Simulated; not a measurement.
Input for the program (plane-wave DFT, PAW):

```yaml
crystal:
  lattice:
    - [4.1040067418, -0.0146696614, -0.0023853108]
    - [-0.0146696614, 4.0456858927, -0.0251252738]
    - [-0.0023853108, -0.0251252738, 4.1066703388]
  atoms:
    - { symbol: Zn, position: [-0.0079335573, 0.4795221654, 0.5001785931] }
    - { symbol: Zn, position: [0.4943152062, 0.0175951914, 0.4597285184] }
    - { symbol: Zn, position: [0.4861678403, 0.4749894228, 0.013115272] }
    - { symbol: P, position: [0.0274505109, 0.0278957359, 0.0269801319] }
basis:
  ecutwfc: 420
kpoints:
  mp_grid: { grid: [10, 10, 10] }
hamiltonian:
  xc: pbe
scf:
  occupations: { method: gaussian, width: 0.1 }
output:
  forces: true
  stress: true
  eigenvalues: true
  populations: true
```

It can be run as
```bash
dft run input.yaml --threads 1 --pin off --backend cpu --events-out ev --progress --plain --runs-dir out  # memory cap (--max-ram) not shown
```

The calculation used DFT PBE, scalar-relativistic, plane waves, PAW.

From the run's log, abridged:

```
Pseudopotentials: kind: paw
Pseudopotential: Zn, paw, valence charge 12, recommended cutoff 420 eV (normal)
Pseudopotential: P, paw, valence charge 5, recommended cutoff 420 eV (normal)
Functional definition: PBE
Crystal: 4 atoms, lattice volume = 68.182 Å³
Basis set: ecut = 420 eV, 1349 PW (Γ), exchange–correlation on 60×60×60 points (8 copies of the dense FFT grid, shifted against one another)
Bands: 25, of which v1, the nominal top of the filled ones, is band 21 counted from 1 (20 counted from 0)
Symmetry: 1 space group operations
Space group: P1 (ITA 1), of the structure as read, at distance tolerance 4.1e-5 Å
k-points: 504 of 1000 (time reversal used)
Initial density: superposition of atomic densities (neutral atoms: chi_scale 0, normalization atom), corrected by the library's trained network
Initial wavefunctions: pseudopotential atomic-orbital guess
Functional: x = pbe(κ = 0.804, μ = 0.21951497), c = pbe(β = 0.06672455)
SCF iter   1: F=—  HF=-10711.905438 eV  |F-HF|=—  |Δ(HF+E_count)|=         —  Δρ=1.63e-3  dr2=2.12e-3  ethr=1.77e-3  ⟨swp⟩=6.2  Hψ=56363  notcnv=0
SCF iter   2: F=—  HF=-10711.905851 eV  |F-HF|=—  |Δ(HF+E_count)|=   4.14e-4  Δρ=7.14e-4  dr2=5.64e-4  ethr=5.16e-6  ⟨swp⟩=2.0  Hψ=27226  notcnv=0
SCF iter   3: F=—  HF=-10711.905785 eV  |F-HF|=—  |Δ(HF+E_count)|=   6.66e-5  Δρ=5.14e-4  dr2=2.09e-4  ethr=1.38e-6  ⟨swp⟩=2.0  Hψ=21454  notcnv=0
SCF iter   4: F=—  HF=-10711.905739 eV  |F-HF|=—  |Δ(HF+E_count)|=   4.51e-5  Δρ=1.31e-4  dr2=1.43e-5  ethr=5.10e-7  ⟨swp⟩=2.0  Hψ=21912  notcnv=0
SCF iter   5: F=—  HF=-10711.905737 eV  |F-HF|=—  |Δ(HF+E_count)|=   1.98e-6  Δρ=5.35e-5  dr2=3.74e-6  ethr=3.48e-8  ⟨swp⟩=2.0  Hψ=22785  notcnv=0
SCF iter   6: F=—  HF=-10711.905736 eV  |F-HF|=—  |Δ(HF+E_count)|=   1.03e-6  Δρ=1.84e-5  dr2=3.67e-7  ethr=9.12e-9  ⟨swp⟩=2.1  Hψ=14938  notcnv=0
SCF iter   7: F=-10711.905736 eV  HF=-10711.905736 eV  |F-HF|=1.04e-7  |Δ(HF+E_count)|=   5.94e-9  Δρ=1.20e-5  dr2=7.01e-8  ethr=2.44e-10  ⟨swp⟩=7.8  Hψ=62240  notcnv=0
SCF 1 converged in 7 iterations: F = -10711.905736 eV  dr2 = 7.01e-8
SCF converged after 7 iterations
Free energy (F): -10711.905736 eV
Harris-Foulkes:  -10711.905736 eV  (|F-HF|=1.04e-7)
Internal energy: -10711.900304 eV  (E = F + TS)
E sigma→0 (E₀):  -10711.903020 eV
Entropy (-TS):   -0.005432 eV (-1.358 meV/atom)
Fermi energy:    9.347111 eV
--- Per-component energies (eV) ---
  E_band       = 109.192293
  E_kinetic    = 457.954868
  E_local      = -5190.442734  (includes V_loc(G=0)·N_el)
  E_nonlocal   = 1871.457086
  E_hartree    = 2188.071791
  E_xc         = -470.749427
  E_vxc        = -213.494893  (∫ρ·V_xc dr)
  E_paw        = -6049.292803  (= ΣΔE_a)
  E_vpaw       = -1192.415429  (= ΣTr[D̂ρ^β])
  E_aug_tail   = -0.001114  (compensation charges beyond the density's cutoff)
  E_ewald      = -3518.897972
  E_smearing   = -0.005432  (= −TS)
--- Forces (eV/Å), atoms counted from 1 ---
  atom   1  Zn    -0.22021144     0.26168428     0.22188361
  atom   2  Zn     0.09974686    -0.50029046     0.31724787
  atom   3  Zn     0.09768957     0.35245498    -0.46710527
  atom   4  P      0.02278005    -0.11382803    -0.07202849
--- Stress (GPa, compression-positive) ---
       -4.299254       0.400991       0.278866
        0.400991      -3.576557      -0.438841
        0.278866      -0.438841      -4.127750
  P = ⅓ Tr σ = -4.0012 GPa (-40.012 kbar)
--- Band table (eV; the first three rows and the last of 504) ---
  k-point 0: bands = ["-2.8194", "1.2135", "1.4913", "1.5198", "1.5675", "1.6012", "1.6591", "2.0537", "2.1030", "2.1130", "2.2702", "2.2734", "2.4088", "2.4679", "2.4735", "2.4798", "5.3995", "6.2806", "6.3742", "6.5457", "9.5971", "9.9099", "13.4904", "13.5266", "13.7286"]
  k-point 1: bands = ["-2.7570", "1.2351", "1.4987", "1.5285", "1.5740", "1.6101", "1.6685", "2.0416", "2.0944", "2.1133", "2.2488", "2.2791", "2.3968", "2.4426", "2.4463", "2.4789", "4.8091", "6.3883", "6.5928", "6.6819", "9.8179", "10.1973", "13.2287", "13.3437", "13.5082"]
  k-point 2: bands = ["-2.5797", "1.2922", "1.5161", "1.5550", "1.5833", "1.6210", "1.7107", "2.0151", "2.0714", "2.1089", "2.2007", "2.2804", "2.3578", "2.3686", "2.3879", "2.4793", "3.8496", "6.6627", "6.8341", "6.9885", "10.0732", "10.9206", "12.6438", "12.8469", "13.1667"]
  k-point 503: bands = ["-1.2048", "1.4463", "1.4787", "1.5428", "1.8219", "1.8817", "1.9064", "2.0409", "2.1168", "2.1326", "2.1846", "2.1898", "2.4070", "2.4143", "2.4312", "2.6927", "4.5962", "4.7720", "4.8420", "6.5314", "7.1288", "7.2706", "7.8180", "16.6154", "16.7009"]
--- Löwdin populations: 4 sites ---
  site symbol q [e]
     0     Zn     11.2437
     1     Zn     11.2519
     2     Zn     11.2392
     3      P      6.2344
  spilling = 0.025144 (of n_electrons = 41.000000)
```

Self-consistency was reached.

Cost: the PBE single point behind this (4 atoms in its input) took 91 s (wall time) on one thread (processor not recorded). The program was a development build.
